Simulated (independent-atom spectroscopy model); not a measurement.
X-ray reflectivity of Bi₂Se₃ / InP

Model calculation of the specular X-ray reflectivity by Parratt recursion with Névot-Croce roughness and Henke factors; no beam divergence or background; θ is the grazing angle of incidence, not 2θ. Photon energy 8047.8 eV; layers from the top.

```csv
layer,density (g/cm³),thickness (nm),roughness of its top (nm)
Bi₂Se₃,5.88,34.6,0.59
InP,4.81,substrate,0.14
```

| θ (°) | log₁₀ R |
| --- | --- |
| 0.08 | -0.02 |
| 0.11 | -0.03 |
| 0.14 | -0.04 |
| 0.17 | -0.05 |
| 0.2 | -0.06 |
| 0.23 | -0.08 |
| 0.26 | -0.11 |
| 0.29 | -0.18 |
| 0.32 | -0.46 |
| 0.35 | -0.87 |
| 0.38 | -1.13 |
| 0.41 | -1.42 |
| 0.44 | -1.51 |
| 0.47 | -1.72 |
| 0.5 | -1.93 |
| 0.53 | -1.98 |
| 0.56 | -2.10 |
| 0.59 | -2.31 |
| 0.62 | -2.39 |
| 0.65 | -2.42 |
| 0.68 | -2.57 |
| 0.71 | -2.74 |
| 0.74 | -2.76 |
| 0.77 | -2.79 |
| 0.8 | -2.95 |
| 0.83 | -3.10 |
| 0.86 | -3.10 |
| 0.89 | -3.12 |
| 0.92 | -3.28 |
| 0.95 | -3.43 |
| 0.98 | -3.40 |
| 1.01 | -3.41 |
| 1.04 | -3.57 |
| 1.07 | -3.73 |
| 1.1 | -3.69 |
| 1.13 | -3.69 |
| 1.16 | -3.84 |
| 1.19 | -4.02 |
| 1.22 | -3.98 |
| 1.25 | -3.95 |
| 1.28 | -4.09 |
| 1.31 | -4.29 |
| 1.34 | -4.26 |
| 1.37 | -4.20 |
| 1.4 | -4.32 |
| 1.43 | -4.55 |
| 1.46 | -4.55 |
| 1.49 | -4.45 |
| 1.52 | -4.54 |
| 1.55 | -4.80 |

The reflectivity stays below one half from 0.32° on. Away from its ends the grid shows 5 minima deeper than 0.02 in log₁₀ R, and log₁₀ R is -4.8 at 1.55°.
